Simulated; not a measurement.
A starting guess for AlRu:

```yaml
crystal:
  lattice:
    - [1.52664, -4.64204, 0.00000]
    - [1.52664, 4.64204, 0.00000]
    - [0.00000, 0.00000, 3.83154]
  atoms:
    - { symbol: Al, position: [0.63900, 0.36100, 0.25000] }
    - { symbol: Ru, position: [0.91800, 0.08200, 0.25000] }
    - { symbol: Al, position: [0.36100, 0.63900, 0.75000] }
    - { symbol: Ru, position: [0.08200, 0.91800, 0.75000] }
```

Q: What pressure and largest force component does PBE in a plane-wave PAW code find here?

A: 25.2 GPa and 2.33 eV/Å.

Q: Cell and atoms are relaxed under the start's symmetry. What changes?

A: The volume grows by 3.8 % and the energy changes by -454 meV/atom; space group Cmcm. Structure at the end of this first relaxation, on an 11×11×9 k-mesh:
```yaml
crystal:
  lattice:
    - [1.49324, -4.58082, 0.00000]
    - [1.49324, 4.58082, 0.00000]
    - [0.00000, 0.00000, 4.12079]
  atoms:
    - { symbol: Al, position: [0.59275, 0.40725, 0.25000] }
    - { symbol: Ru, position: [0.86374, 0.13626, 0.25000] }
    - { symbol: Al, position: [0.40725, 0.59275, 0.75000] }
    - { symbol: Ru, position: [0.13626, 0.86374, 0.75000] }
```

The start of the workflow was typed in or built on a structure type; neither database checked (COD, Materials Project) lists it. COD files the formula under space group No. 221. Whether it is the stable phase at ambient conditions was not checked. The PBE relaxation kept the symmetry of its start; its stability against distortions is not shown here. The run is not spin-polarised.

Potentials: the earlier of the program's two PAW sets.
